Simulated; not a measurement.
**Polymorphs of MnAl5**

Computed with an electronic-structure code, DFT PBE, scalar-relativistic, plane waves, PAW. All cells share a 420 eV cutoff and Γ-centred k meshes spaced at most about 0.3 Å⁻¹ (about 0.25 or finer for metals, 2π included). Spin is collinear in cells that carry moments; the others ran without spin or lost their moments.

The zero of energy is the elements' standard structures at the same level; no fitted shifts are applied.

All energies are static (0 K, no zero-point motion). The comparison covers the computed candidates alone. For metals, differences of a few meV/atom aren't resolved. A magnetic state wasn't ruled out in cells without spin, among them P2/c. Another magnetic order may lie lower.

Invented guesses were relaxed alike, and ends that match in structure, energy and magnetic state were merged. ΔE counts from the first row. Coordination counts all near atoms (those within 1.25 times the shortest distance at each site; a plus sign parts nearer from farther groups; a slash parts the counts of unlike sites). The ends were matched against large subsets of the Crystallography Open Database and the Materials Project, so a missing match doesn't prove that a structure is unreported.

```tsv
#	reached from	type and space group	atoms	Å³/atom	coordination	ΔE (meV/atom)	gap on mesh (eV)	moments	in databases
1	a relaxed cell, shaken at random and relaxed again	P2/c (No. 13)	12	15.5	Mn 10, Al 10/10+1/11	0	0.00	none	no match
2	BaSn5 type (P6/mmm)	P6/mmm (No. 191)	6	14.7	Mn 2+12, Al 11/2+12	134	0.00	none	no match
3	random cell	P4/mmm (No. 123)	6	19.7	Mn 8+2, Al 2/7	273	0.00	parallel, 1.3 μB	no match
4	LuCu5 type (F-43m)	F-43m (No. 216)	6	16.4	Mn 16, Al 6+6/16	278	0.00	parallel, 3.3 μB	no match
5	SmFe5 type (P6/mmm)	CaCu5, P6/mmm (No. 191)	6	18.0	Mn 6+12, Al 8/12	411	0.00	parallel, 4.0 μB	no match
```

The lowest: Space group P2/c (No. 13), monoclinic, a = 4.937 Å, b = 4.508 Å, c = 8.409 Å, β = 95.9°. Mn is surrounded by 10 Al at 2.47–2.68 Å; Al on a site of symmetry 1 is surrounded by 2 Mn at 2.59–2.66 Å, 8 Al at 2.63–2.86 Å and 1 Al at 3.13 Å; around Al on a site of symmetry 2 lie 2 Mn at 2.47 Å and 8 Al at 2.63–2.86 Å; Al on a second site of symmetry 1 has 1 Mn at 2.51 Å, 1 Mn at 2.68 Å, 8 Al at 2.69–2.84 Å and 1 Al at 3.13 Å. Its energy over the elements is −0.09 eV/atom. A negative formation energy is needed for stability but isn't enough: competing phases decide. An observed structure of this formula, if there is one, may be missing.

```cif
data_structure
_symmetry_space_group_name_H-M 'P2/c'
_symmetry_Int_Tables_number 13
_cell_length_a 4.9368
_cell_length_b 4.5084
_cell_length_c 8.4086
_cell_angle_alpha 90.000
_cell_angle_beta 95.949
_cell_angle_gamma 90.000
_cell_volume 186.14
loop_
_atom_site_label
_atom_site_type_symbol
_atom_site_symmetry_multiplicity
_atom_site_Wyckoff_symbol
_atom_site_fract_x
_atom_site_fract_y
_atom_site_fract_z
_atom_site_occupancy
Mn1 Mn 2 e 0.00000 0.34399 0.25000 1
Al1 Al 4 g 0.75996 0.16501 0.65857 1
Al2 Al 2 f 0.50000 0.30494 0.25000 1
Al3 Al 4 g 0.22914 0.33860 0.53064 1
```

The second: Space group P6/mmm (No. 191), hexagonal, a = 4.447 Å, c = 5.159 Å. Around Mn lie 2 Al at 2.58 Å and 12 Al at 2.86 Å; Al on a site of symmetry 3m is surrounded by 5 Al at 2.51–2.65 Å, 3 Mn at 2.86 Å and 3 Al at 2.89 Å; Al on a site of symmetry 6/mmm has 2 Mn at 2.58 Å and 12 Al at 2.89 Å. Counting all near atoms, the first has Mn 10, Al 10/10+1/11 and the second has Mn 2+12, Al 11/2+12. Shaken at random and relaxed again, row 2 falls into row 1, 134 meV/atom lower, so it is a saddle point or a shallow minimum. Cells without such a test can be saddle points.

```cif
data_structure
_symmetry_space_group_name_H-M 'P 1'
_symmetry_Int_Tables_number 1
_cell_length_a 4.4474
_cell_length_b 4.4474
_cell_length_c 5.1587
_cell_angle_alpha 90.000
_cell_angle_beta 90.000
_cell_angle_gamma 120.000
_cell_volume 88.37
loop_
_atom_site_label
_atom_site_type_symbol
_atom_site_fract_x
_atom_site_fract_y
_atom_site_fract_z
_atom_site_occupancy
Mn1 Mn 0.00000 0.00000 0.50000 1
Al1 Al 0.66667 0.33333 0.74324 1
Al2 Al 0.00000 0.00000 0.00000 1
Al3 Al 0.66667 0.33333 0.25676 1
Al4 Al 0.33333 0.66667 0.25676 1
Al5 Al 0.33333 0.66667 0.74324 1
```

Some candidate types were left out of the draw beforehand, so a known form may be missing.
